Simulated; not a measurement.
TiB2 (P6/mmm), relaxed and computed with several functionals (plane waves, PAW).

```json
[
 {"functional": "PBEsol", "a (Å)": "3.017", "c (Å)": "3.186", "V (Å³/atom)": "8.37", "ΔH_f (eV/atom)": "-1.13", "B₀ by P(V) fit (GPa)": "263", "K_Hill (GPa)": "266", "G_Hill (GPa)": "271", "Θ_D (K)": "1230"},
 {"functional": "r²SCAN", "a (Å)": "3.024", "c (Å)": "3.223", "V (Å³/atom)": "8.51", "ΔH_f (eV/atom)": "-1.12", "B₀ by P(V) fit (GPa)": "257", "K_Hill (GPa)": "260", "G_Hill (GPa)": "269", "Θ_D (K)": "1230"},
 {"functional": "LDA", "a (Å)": "2.994", "c (Å)": "3.160", "V (Å³/atom)": "8.18", "ΔH_f (eV/atom)": "-1.14", "B₀ by P(V) fit (GPa)": "277", "K_Hill (GPa)": "279", "G_Hill (GPa)": "282", "Θ_D (K)": "1250"}
]
```

All cells were relaxed under the symmetry of their starts (and spin orders); stability against distortions was not tested throughout. Rows with no word on spin ran without spin polarisation.

Potentials: the later of the program's two PAW sets.

The program is a plane-wave DFT code.

Formation energies count from the lowest solids of the elements computed at the same level, not from gases.
